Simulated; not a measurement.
TiC:
```
CELL_PARAMETERS angstrom
      3.58245     0.00000     0.00000
     -1.79123     3.10249     0.00000
      0.00000     0.00000     4.24864
ATOMIC_POSITIONS crystal
  Ti 0.33333 0.66667 0.25000
  Ti 0.66667 0.33333 0.75000
  C  0.33333 0.66667 0.75000
  C  0.66667 0.33333 0.25000
```

Relaxed with PBEsol.

Task: Decompose the optical modes at the zone centre into irreducible representations, and say which are infrared and Raman allowed.

Result: Point group 6/mmm: Γ_opt = A2u + 2B1g + E1u + 2E2g. Infrared: A2u, E1u. Raman: E2g.

Task: Assign frequencies (DFPT, plane-wave PAW PBEsol).

Result: E2g 318, A2u 339, B1g 392, E2g 579, B1g 592, E1u 613 cm⁻¹.

Subscripts of B labels follow the axes of the standard setting.

Space group P6_3/mmc. The start of the workflow was typed in or built on a structure type; neither database checked (COD, Materials Project) lists it. It is not the phase usual at ambient conditions (space group No. 225). Symmetry was held in the PBEsol relaxation; its stability against distortions is not shown here. The run is not spin-polarised. The volume moved by -18 % from the start of the relaxation. As this level gives no gap, phonon frequencies hold no LO–TO term and depend on the k-mesh and smearing (Fermi–Dirac, 0.1 eV here).

Potentials: the earlier of the program's two PAW sets. The files were generated under PBE; for other functionals the program regenerates the frozen cores, and for LDA and PBEsol the local potential too.
